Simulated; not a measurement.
Te2Mo in space group P6_3/mmc (No. 194; Te on 4f, Mo on 2c), plane-wave PAW LDA. The conduction-band minimum lies on the K–Γ line, 41 % of the way from K, with 6 equivalent valleys. Second derivatives d²E/dk² of the lowest band at one valley (eV·Å²), along Cartesian directions:

```json
[
 {"direction": "[100]", "d²E/dk²": "14.01"},
 {"direction": "[010]", "d²E/dk²": "19.13"},
 {"direction": "[001]", "d²E/dk²": "18.71"},
 {"direction": "[110]", "d²E/dk²": "20.93"},
 {"direction": "[101]", "d²E/dk²": "16.37"},
 {"direction": "[011]", "d²E/dk²": "18.93"}
]
```

### Question
Find the principal effective masses, the density-of-states mass and the conductivity mass.

### Answer
Off-diagonal terms follow from H_xy = H[110] − (H_xx + H_yy)/2, and m*/mₑ = 7.620 eV·Å² over each eigenvalue: 0.35, 0.41, 0.66. One valley's DOS mass (m₁m₂m₃)^(1/3) = 0.46, conductivity mass 3/(Σ 1/mᵢ) = 0.44 mₑ.

### Question
What effective density of states Nc follows at 300 K for parabolic valleys?

### Answer
Nc = 2.509e19 × 6 × (0.46)^(3/2) ≈ 4.7e19 cm⁻³.

The LDA relaxation kept the symmetry of its start. The run is not spin-polarised. A crystal of weakly bound layers computed without a dispersion correction: the cell and the soft elastic constants depend strongly on that. Spin–orbit coupling is left out wherever it is not named.

Potentials: the earlier of the program's two PAW sets. The files were generated under PBE; for other functionals the program regenerates the frozen cores, and for LDA and PBEsol the local potential too.

Edges and masses are those of Kohn–Sham bands, whose gap is no quasiparticle gap.
